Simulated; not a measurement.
NbCuN$_{2}$:
```yaml
crystal:
  lattice:
    - [1.56068, 0.90106, 5.76670]
    - [-1.56068, 0.90106, 5.76670]
    - [0.00000, -1.80212, 5.76670]
  atoms:
    - { symbol: Nb, position: [0.50000, 0.50000, 0.50000] }
    - { symbol: Cu, position: [0.00000, 0.00000, 0.00000] }
    - { symbol: N, position: [0.10530, 0.10530, 0.10530] }
    - { symbol: N, position: [0.89470, 0.89470, 0.89470] }
```

Relaxed with PBEsol. Special points in fractions of this cell's reciprocal vectors: Γ (0.000, 0.000, 0.000); T (0.500, 0.500, 0.500); H2 (0.817, 0.183, 0.500); H0 (0.500, -0.183, 0.183); L (0.500, 0.000, 0.000); S0 (0.341, -0.341, 0.000); S2 (0.659, 0.000, 0.341); F (0.500, 0.000, 0.500).

Question: List the band energies nearest the valence-band maximum at these points for PBEsol with spin–orbit coupling (plane waves, PAW).

Answer: In eV from the valence-band maximum; about four levels below and three above (degenerate sets whole), none deeper than 8.9 eV; points with the same levels are listed once.

```json
[
 {"k": "Γ", "below": "-1.11 -1.11 -1.06 -1.06", "above": "0.66 0.66 0.68 0.68"},
 {"k": "T", "below": "-0.08 -0.08 0.00 0.00", "above": "0.60 0.60 0.62 0.62"},
 {"k": "H2", "below": "-1.05 -1.05 -0.75 -0.75", "above": "0.96 0.96 2.52 2.52"},
 {"k": "L", "below": "-0.59 -0.59 -0.47 -0.47", "above": "0.10 0.10 2.54 2.54"},
 {"k": "S0", "below": "-0.99 -0.99 -0.75 -0.75", "above": "0.94 0.94 2.59 2.59"},
 {"k": "F", "below": "-1.65 -1.65 -1.02 -1.02", "above": "0.93 0.93 2.54 2.54"}
]
```

Space group R-3m. The start of the workflow was typed in or built on a structure type; neither database checked (COD, Materials Project) lists it. Its standing as an ambient phase is unchecked. The PBEsol relaxation kept the symmetry of its start; of distortions, only those at the zone centre were tested. The workflow began spin-polarised and lost its moments.

Potentials: the earlier of the program's two PAW sets. The files were generated under PBE; for other functionals the program regenerates the frozen cores, and for LDA and PBEsol the local potential too.
